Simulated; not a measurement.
The relaxed structure here is a generated cell of NbAs: the first start was made by placing the elements on the sites of a structure type, and the end was not matched to a known phase here, so it may be hypothetical.

The end point of a relaxation of NbAs. These are PBE (plane waves to 420 eV, PAW, scalar-relativistic) values and carry that method's errors.

```xyz
2
Lattice="3.2178 0.0000 0.0000 0.0000 3.2178 0.0000 0.0000 0.0000 3.2178" Properties=species:S:1:pos:R:3 pbc="T T T"
Nb     0.0000     0.0000     0.0000
As     1.6089     1.6089     1.6089
```

Find the space group and the Wyckoff positions (tolerance 0.01 Å).

Space group Pm-3m (No. 221); a = 3.2178 Å, b = 3.2178 Å, c = 3.2178 Å, α = 90.00°, β = 90.00°, γ = 90.00°

```
atom  site  symmetry       x       y       z
----  ----  --------  ------  ------  ------
Nb      1a      m-3m  0.0000  0.0000  0.0000
As      1b      m-3m  0.5000  0.5000  0.5000
```

This is the CsCl type.

Give the shortest distances between elements (the closest pairs, up to four, under 3.6 Å).

As–Nb 2.79 Å; As–As 3.22 Å; Nb–Nb 3.22 Å.

```json
{
 "volume_per_atom": "16.66 Å³",
 "density": "8.36 g/cm³",
 "band_gap": "zero (metallic)",
 "Density of states at the Fermi level": "about 0.58 states/eV/atom (0.05 eV Fermi–Dirac broadening, 14×14×14 k-mesh)"
}
```

No spin polarisation in the result.

The run could not lose the symmetry of its start, so the end can be a saddle point.

All atoms sit on sites fixed by symmetry, so only the cell could relax.
